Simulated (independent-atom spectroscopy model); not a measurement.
# X-ray reflectivity of InSb / GaAs

Calculated: specular X-ray reflectivity by Parratt recursion with Névot-Croce roughness and Henke factors; no beam divergence or background; θ is the grazing angle of incidence, not 2θ. Photon energy 8047.8 eV; layers from the top.

```tsv
layer	density (g/cm³)	thickness (nm)	roughness of its top (nm)
InSb	5.41	8.77	0.82
GaAs	5.32	substrate	0.91
```

(θ (°), log₁₀ R): (0.100, -0.03), (0.150, -0.05), (0.200, -0.08), (0.250, -0.12), (0.300, -0.26), (0.350, -0.99), (0.400, -1.33), (0.450, -1.61), (0.500, -1.88), (0.550, -2.15), (0.600, -2.42), (0.650, -2.65), (0.700, -2.85), (0.750, -3.00), (0.800, -3.12), (0.850, -3.25), (0.900, -3.39), (0.950, -3.55), (1.000, -3.72), (1.050, -3.91), (1.100, -4.09), (1.150, -4.25), (1.200, -4.39), (1.250, -4.51), (1.300, -4.62), (1.350, -4.74), (1.400, -4.88), (1.450, -5.03), (1.500, -5.20), (1.550, -5.38), (1.600, -5.55), (1.650, -5.71), (1.700, -5.85), (1.750, -5.98), (1.800, -6.11), (1.850, -6.25), (1.900, -6.40), (1.950, -6.57), (2.000, -6.75), (2.050, -6.94), (2.100, -7.12), (2.150, -7.29), (2.200, -7.45), (2.250, -7.60), (2.300, -7.76), (2.350, -7.92), (2.400, -8.10), (2.450, -8.28), (2.500, -8.48), (2.550, -8.68)

The reflectivity stays below one half from 0.35° on. Away from its ends the grid shows no minima deeper than 0.02 in log₁₀ R, and log₁₀ R is -8.7 at 2.55°.
